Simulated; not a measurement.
TiPbO3 (cubic perovskite)

```xyz
10
Lattice="7.9329 0.0000 0.0000 0.0000 3.9664 0.0000 0.0000 0.0000 3.9664" Properties=species:S:1:pos:R:3 pbc="T T T"
Pb     0.0000     0.0000     0.0000
Pb     3.9664     0.0000     0.0000
Ti     1.9832     1.9832     1.9832
Ti     5.9497     1.9832     1.9832
O      0.0000     1.9832     1.9832
O      3.9664     1.9832     1.9832
O      1.9832     1.9832     0.0000
O      5.9497     1.9832     0.0000
O      1.9832     0.0000     1.9832
O      5.9497     0.0000     1.9832
```

The atoms are displaced by Q × the pattern below (from a DFPT mode at X = (0.5, 0.0, 0.0), largest move 1; Q in Å), at fixed cell. It is one choice among 2 degenerate patterns. (q is in reciprocal vectors of the primitive cell; the cell shown is doubled to hold the pattern.)

```tsv
atom	x	y	z
Ti3	0.000	0.000	1.000
Ti4	0.000	0.000	-1.000
O7	0.000	0.000	-0.661
O8	0.000	0.000	0.661
O9	0.000	0.000	-0.662
O10	0.000	0.000	0.662
```

Atoms not listed stay in place.

Calculation: PBE (plane waves to 420 eV, PAW, scalar-relativistic). k mesh 4×8×8 (Γ-centred), Fermi-Dirac smearing 0.05 eV. E stands for the smeared free energy. Spin-orbit coupling is left out, though Pb is heavy. This is a high-temperature form of TiPbO3. TiPbO3 is run without spin polarisation. TiPbO3 was relaxed with its symmetry unable to fall. ΔE is measured from the undisplaced structure.

```csv
Q (Å),ΔE (meV/cell)
-0.1100,46.9
-0.0917,withheld
-0.0733,1.5
-0.0550,-3.2
-0.0367,-2.7
-0.0183,-0.9
0.0000,0.0
0.0183,-0.9
0.0367,-2.7
0.0550,-3.2
0.0733,1.5
0.0917,withheld
0.1100,46.9
```

### Question
Fit an even polynomial form (powers 2, 4) to the given rows and predict ΔE at Q = 0.0917.

### Answer
Least squares on the 11 given rows: ΔE = (-2646)·Q² + (539100)·Q⁴, in meV/cell with Q in Å; root-mean-square residual 0.10 meV/cell. At 0.0917 the fit gives 15.9 meV/cell; the calculation gives 16.2 meV/cell, so the interpolation is off by -0.3 (-1.9 %). The quadratic term alone would give -22.2 meV/cell: it is negative, as the undisplaced cell is unstable along this move.

(A displaced cell: forces are minus the slopes of the energy, force constants its curvatures, and phonons follow from these.)
